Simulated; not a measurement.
Reading a calculation: PaTe₂ (fluorite structure)

Level of theory: DFT, PBE+U (U_eff = 3 eV on Pa 5f), scalar-relativistic, collinear spin; plane waves to 420 eV with PAW datasets, Γ-centred 8×8×8 mesh, 0.05 eV Gaussian smearing. The datasets are the program's generated set soft_2.

This is a trial structure made by placing the elements on a prototype's sites, so it needn't be the stable form.

The relaxed structure (symmetry read at 0.01 Å). The structure is cubic, space group Fm-3m (No. 225). The conventional cell has a = 7.504 Å, b = 7.504 Å, c = 7.504 Å, α = 90.00°, β = 90.00°, γ = 90.00°. Pa (site symmetry m-3m) is surrounded by 8 Te at 3.25 Å. Around Te (site symmetry -43m) lie 4 Pa at 3.25 Å. (Shells end 15 % past the nearest neighbour.)

Problem. Should it be a metal or an insulator?

Solution. Formal charges Pa⁴⁺, Te²⁻ leave Pa⁴⁺ with an open 5f¹ shell. The run still finds no gap: within 0.1 eV of the Fermi level the projected states are 53 % Pa 6d, 20 % Te 5p, 20 % Pa 7s.

Problem. What moment should the f shell carry?

Solution. Hund's first rule gives Pa⁴⁺ with 1 f electron 1 unpaired spin, a spin moment of 1 μB; the run has 1.02 μB on Pa (atomic spheres) and 1.65 f electrons on orthogonalised orbitals. The moment is close to the ion's, so in this run the shell is localised and nearly fully polarised. Without spin–orbit coupling the orbital moment, which opposes the spin in such a shell (free ion: L = 3 beside 2S = 1), is missing, so this isn't the moment that neutrons would see.

Problem. How ionic is it?

Solution. Bader charges against formal ones: Pa +1.84 (+4), Te −0.92 (−2). The cations give up 46 % of the formal charge; Bader charges stay under formal ones because the anions' density reaches into the cations' basins, the more so the higher the formal charge and the softer the anion.

Problem. How stiff is it, in energy terms?

Solution. B0·V0 = 55.4 GPa × 35.21 Å³ = 12.18 eV/atom sets the scale: near the minimum ΔE ≈ ½ B0 V0 x², with x = V/V0 − 1, and a pressure of 0.6 GPa squeezes the volume by about 1 %. At the ends of the curve: x = −5.5 % predicts 18.3 meV/atom and the run gives 20.1; x = +10.0 % predicts 61.2 meV/atom and the run gives 52.0. The lopsidedness is anharmonic: atoms resist being pushed together more than being pulled apart.

All results together:

| Property | Result |
| --- | --- |
| Volume | 35.22 Å³/atom |
| Band gap | zero (metallic) |
| Density of states at the Fermi level | about 0.002 states/(eV·atom) (so small a value isn't resolved on this mesh) |
| Magnetic state | ferromagnetic (the only order tried) |
| Site spin moments | Pa 1.02 μB |
| Spin moment of the cell | 1.00 μB |
| Bader charges | Pa 1.84; Te -0.92 e |
| f electrons (orthogonalised atomic orbitals) | Pa 1.65 |
| Bulk modulus (Birch–Murnaghan) | 55 GPa |
| Pressure derivative B0′ | 4.1 |

With a Hubbard U or exact exchange the result depends on the state in which the open shell ends, and a lower one can't be excluded. Scalar-relativistic only: spin–orbit splittings of the heavy atoms' levels are missing. The order of the orbitals lowers the symmetry, along an axis that is one of several equivalent ones. Site moments are of spin, integrated over atomic spheres. Outside insulating oxides and halides a U of this size tends to overlocalise the f electrons and swell the cell by several per cent or more; the magnetism that it makes in a metal isn't a prediction either. No antiparallel order was tried.

Cost: 8 of the runs behind this (inputs of 3 atoms) took 62 s to 2.1 min of wall time each (median 73 s), on 2 threads of Arm Neoverse V2. Launch command: `dft run input.yaml --threads 2 --pin off --max-ram 3072MiB --backend cpu --events-out ev --progress --plain --runs-dir out`. The hosts were shared with other jobs. The program was a development build.
